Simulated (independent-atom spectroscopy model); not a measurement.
Calculated for a thin film: kinematic factor at the mean atomic weight, Rutherford cross section in the laboratory frame with L'Ecuyer screening, area = atoms × cross section. Energy loss, isotope splitting and nuclear resonances are left out, resolution is ideal, and atoms about as light as the ion give no peak. Conditions: 0.1 MeV ¹H ions, scattering angle 160°.

**Question.** Which composition gives this spectrum?

| energy (keV) | relative intensity |
| --- | --- |
| 72.2 | 0.22 |
| 78.3 | 1.2 |
| 81.4 | 0.49 |
| 98.1 | 100.0 |

In this model the signal per atom, relative to the largest, is 0.00651 for the peak at 72.2, 0.0116 for the peak at 78.3, 0.0147 for the peak at 81.4, 1.00 for the peak at 98.1.

A. Tl₂C₂OF
B. Tl₂C₃O₃F₂
C. Tl₃CO₃F
D. Tl₂C₂OF₂

**Answer.** C. Assignments: 72.2 C, 78.3 O, 81.4 F, 98.1 Tl. Intensity over signal per atom gives C 0.22/0.00651 ≈ 33, O 1.2/0.0116 ≈ 100, F 0.49/0.0147 ≈ 33, Tl 100.0/1.00 ≈ 100, in the ratio 1 : 3 : 1 : 3.
